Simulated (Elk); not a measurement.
The cell is the one relaxed in the Materials Project (mp-1186331), not relaxed further here; entries there can be hypothetical.

A run on NdTm: DFT, AM05, all-electron APW+lo, Dirac cores, scalar-relativistic bands (Elk 11.2.3 with local patches). The input:

```
tasks
  0
  110
  115
  15

xctype
  30

rgkmax
  8.0

gmaxvr
  16.0

lmaxapw
  10

lmaxo
  7

lmaxi
  3

nrmtscf
  2.0

nempty
  8

epspot
  1e-06

epsengy
  1e-05

maxscl
  120

hmaxvr
  6.0

lradstp
  4

swidth
  0.002

reducebf
  0.5

spinpol
  .true.

tforce
  .true.

sppath
  './'

avec
  6.88043328014 0.00000000000 0.00000000000
  -3.44021664008 5.95863000965 0.00000000000
  0.00000000000 0.00000000000 10.84981575492

atoms
  2
  'Nd.in'
  1
  0.666666666667 0.333333333333 0.500000000000   0.000 0.000 -0.500
  'Tm.in'
  1
  0.333333333333 0.666666666667 0.000000000000   0.000 0.000 -0.500

ngridk
  9 9 5
```

Sphere radii set in the species files: Nd 2.80, Tm 2.80 bohr.

Messages:

```
Error(init0): requested spin-polarised run with spin-unpolarised
 exchange-correlation functional
```

Problem. Did this run give a result to trust?

Solution. No result was made: Error(init0): requested spin-polarised run with spin-unpolarised exchange-correlation functional.

The Elk run behind this (2 atoms in its input) lasted 0.02 s of wall time on one thread (processor not recorded).
